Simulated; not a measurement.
PtS₂ (CdI2 type), relaxed with PBE (plane waves, PAW): a = b = 3.5768 Å, c = 6.4661 Å, α = β = 90.00°, γ = 120.00°.

| Item | Value |
|---|---|
| gap (eV) | 1.46 |
| ΔH_f (eV/atom) | -0.38 |

**Question.** The same phase is relaxed and computed with r²SCAN in the same code. What are the cell and these values now?

**Answer.** a = b = 3.548 Å, c = 5.615 Å, α = β = 90.00°, γ = 120.00°.

- gap (eV) = 1.23
- ΔH_f (eV/atom) = -0.45

Relaxed far from the usual cell of the phase: PtS2, CdI2 type with PBE. Weakly bound layers, chains or molecules computed without a dispersion correction, so cells and soft constants are ill determined: PtS2, CdI2 type with PBE; PtS2, CdI2 type with r²SCAN. All cells were relaxed under the symmetry of their starts (and spin orders); stability against distortions was not tested throughout. Rows with no word on spin ran without spin polarisation. Scalar-relativistic: spin–orbit coupling is off unless named, which matters more the heavier the elements.

Potentials: the earlier of the program's two PAW sets. The files were generated under PBE; for other functionals the program regenerates the frozen cores, and for LDA and PBEsol the local potential too.

The program is a plane-wave DFT code.

Formation energies count from the lowest solids of the elements computed at the same level, not from gases.
